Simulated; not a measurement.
Input file for the unnamed code:

Unnamed-code input:
```yaml
crystal:
  lattice:
    - [3.0718983943, 0.0, 0.0]
    - [0.0, 3.0718983943, 0.0]
    - [0.0, 0.0, 3.0718983943]
  atoms:
    - { symbol: Sb, position: [0.0, 0.0, 0.0] }
kpoints:
  mp_grid: { grid: [13, 13, 13] }
  band_path:
    path:
      - [[0.0, 0.0, 0.0], [0.0, 0.5, 0.0], [0.5, 0.5, 0.0], [0.0, 0.0, 0.0], [0.5, 0.5, 0.5], [0.0, 0.5, 0.0]]  # Γ-X-M-Γ-R-X
      - [[0.5, 0.5, 0.5], [0.5, 0.5, 0.0]]  # R-M
    npoints: 18
hamiltonian:
  xc: r2scan
  dispersion: d4
  pseudopotentials: { kind: paw }
scf:
  n_extra_bands: 8
  convergence: { dr2_threshold: 0.0000000001 }
  occupations: { method: gaussian, width: 0.05 }
checkpoint: { write: metal.run }
output:
  forces: true
  stress: true
  eigenvalues: true
  cutoff_correction: 700 eV
  dos:
    e_range: [-15.0, 12.0]
    de: 0.05
    nscf_kmesh: { grid: [20, 20, 20] }
    projected: { site_lists: { cell: [Sb] } }
```

Output (shortened):

```
Pseudopotentials: kind: paw
Pseudopotential: Sb, paw, valence charge 15
Functional definition: r2SCAN
Crystal: 1 atoms, lattice volume = 28.988 Å³
Basis set: ecut = 500 eV, 739 PW (Γ), exchange–correlation on 96×96×96 points (64 copies of the dense FFT grid, shifted against one another)
Bands: 16, of which v1, the nominal top of the filled ones, is band 8 counted from 1 (7 counted from 0)
Symmetry: 48 space group operations
Space group: Pm-3m (ITA 221), of the structure as read, at distance tolerance 3.1e-5 Å
k-points: 84 of 2197
PAW frozen core: Sb, regenerated for the run's functional
Initial wavefunctions: pseudopotential atomic-orbital guess
Eigensolver: davidson
Functional: x = r2scan, c = r2scan; τ floored in thin density (d = 2e-4 eV/Å³)
SCF iter   1: F=—  HF=-6499.245923 eV  |F-HF|=—  |Δ(HF+E_count)|=         —  Δρ=4.70e-3  dr2=2.17e-3  dr2_τ=3.33e-4  ethr=1.77e-3  ⟨swp⟩=5.4  Hψ=7526  notcnv=0  defer=32
all-band conjugate gradients solve this SCF's bands
preconditioner: auto → none
SCF iter   2: F=—  HF=-6499.253518 eV  |F-HF|=—  |Δ(HF+E_count)|=   7.59e-3  Δρ=2.92e-3  dr2=9.57e-4  dr2_τ=2.04e-5  ethr=1.44e-5  ⟨swp⟩=2.0  Hψ=2679  notcnv=0  defer=262
SCF iter   3: F=—  HF=-6499.253902 eV  |F-HF|=—  |Δ(HF+E_count)|=   3.84e-4  Δρ=1.88e-4  dr2=1.50e-5  dr2_τ=1.24e-6  ethr=6.38e-6  ⟨swp⟩=2.0  Hψ=1383  notcnv=0  defer=262
SCF iter   4: F=—  HF=-6499.253914 eV  |F-HF|=—  |Δ(HF+E_count)|=   1.19e-5  Δρ=5.07e-5  dr2=6.40e-7  dr2_τ=1.49e-8  ethr=1.00e-7  ⟨swp⟩=2.0  Hψ=1287  notcnv=0  defer=262
SCF iter   5: F=—  HF=-6499.253915 eV  |F-HF|=—  |Δ(HF+E_count)|=   1.85e-6  Δρ=1.67e-5  dr2=6.71e-8  dr2_τ=1.37e-9  ethr=4.26e-9  ⟨swp⟩=2.1  Hψ=1673  notcnv=0  defer=262
SCF iter   6: F=—  HF=-6499.253915 eV  |F-HF|=—  |Δ(HF+E_count)|=   1.83e-9  Δρ=2.23e-6  dr2=1.46e-9  dr2_τ=3.46e-11  ethr=4.47e-10  ⟨swp⟩=2.1  Hψ=1639  notcnv=0  defer=262
SCF iter   7: F=-6499.253915 eV  HF=-6499.253915 eV  |F-HF|=1.00e-11  |Δ(HF+E_count)|=  4.67e-10  Δρ=3.26e-7  dr2=1.43e-11  dr2_τ=6.08e-13  ethr=1.00e-12  ⟨swp⟩=10.5  Hψ=7092  notcnv=0
SCF 1 converged in 7 iterations: F = -6499.253915 eV  dr2 = 1.43e-11
NSCF: frozen V_eff on 110 k-points
NSCF: frozen V_eff on 286 k-points
SCF converged after 7 iterations
Free energy (F): -6499.253915 eV
Harris-Foulkes:  -6499.253915 eV  (|F-HF|=1.00e-11)
Internal energy: -6499.253010 eV  (E = F + TS)
E sigma→0 (E₀):  -6499.253463 eV
Entropy (-TS):   -0.000905 eV (-0.905 meV/atom)
Estimated correction to a cutoff of 700 eV: -0.000300 eV
Fermi energy:    10.404074 eV
--- Per-component energies (eV) ---
  E_band       = -171.801121
  E_kinetic    = 206.168548
  E_local      = -1548.182823  (includes V_loc(G=0)·N_el)
  E_nonlocal   = 363.040326
  E_hartree    = 704.849531
  E_xc         = -127.266712
  E_vxc        = -102.688073  (∫ρ·V_xc dr)
  E_paw        = -4601.947563  (= ΣΔE_a)
  E_vpaw       = -506.754806  (= ΣTr[D̂ρ^β])
  E_aug_tail   = -0.000001  (compensation charges beyond the density's cutoff)
  E_vtau       = 6.916474  (kinetic-family band-sum trace: ∫τ·v_τ [+ j·A + Jᵃ·Aᵃ] dr)
  E_ewald      = -1496.243744
  E_disp       = -0.176609  (pairwise vdW)
  E_core_change = 0.506037  (= ΣΔE_core)
  E_smearing   = -0.000905  (= −TS)
  E_closure    =  0.000000  (closes the sum)
  Σ components = -6499.253915   (vs F -6499.253915, Δ=0.00e0)
  [band-id]    e_kinetic+e_local+e_nonlocal+2·e_hartree+e_vxc+e_vpaw+e_augmentation_tail+e_vtau = -171.801293   (vs E_band -171.801121, Δ=-1.72e-4)
--- Forces (eV/Å), atoms counted from 1 ---
  atom   1  Sb     0.00000000     0.00000000     0.00000000
  max |Σ_I F_I| component: 0.0 eV/Å
--- Stress (GPa, compression-positive) ---
       -0.001502       0.000000       0.000000
        0.000000      -0.001502       0.000000
        0.000000       0.000000      -0.001502
  P = ⅓ Tr σ = -0.0015 GPa (-0.015 kbar)
  The stress holds the Pulay correction. Without it, at fixed plane waves, as pw.x and ABINIT print it: P = -0.0106 GPa
  The stress includes an estimate of the error left by incomplete SCF convergence (largest component 0.0001 GPa).
--- Band table (eV; the first three rows and the last of 84) ---
  k-point 0: bands = ["-19.7480", "-19.7480", "-19.5323", "-19.5323", "-19.5323", "-2.8589", "13.8607", "13.8607", "13.8607", "17.8114", "17.8114", "19.6892", "30.1136", "30.1136", "30.1136", "32.5920"]
  k-point 1: bands = ["-19.7475", "-19.7373", "-19.5355", "-19.5355", "-19.5320", "-2.7655", "12.7110", "13.9541", "13.9541", "17.8877", "18.5940", "20.2888", "29.3611", "29.6172", "29.6172", "31.5116"]
  k-point 2: bands = ["-19.7462", "-19.7075", "-19.5442", "-19.5442", "-19.5314", "-2.4878", "10.7034", "14.2263", "14.2263", "18.1156", "19.2148", "22.3628", "27.8710", "28.1823", "28.1823", "29.7110"]
  k-point 83: bands = ["-19.6460", "-19.6459", "-19.6459", "-19.4505", "-19.4505", "5.6255", "8.4938", "8.4938", "8.7989", "15.4533", "15.6608", "15.6608", "18.3021", "35.7329", "35.7329", "36.0971"]
  band table: 16 of 16 bands, residual norms ≤ 1.0e-3 eV
```

Cost: roughly 16 core-seconds on shared cores.

The first step of the workflow began from a Materials Project structure, measured or hypothetical; the Crystallography Open Database files this formula in space group No. 221, but the cells were not matched. It is not the phase usual at ambient conditions (space group No. 166). The cell was relaxed with r²SCAN+D4 under the symmetry of its start; its stability against distortions is not shown here. Spin–orbit coupling is left out wherever it is not named.

Potentials: the later of the program's two PAW sets.

The unnamed code is a plane-wave DFT program.
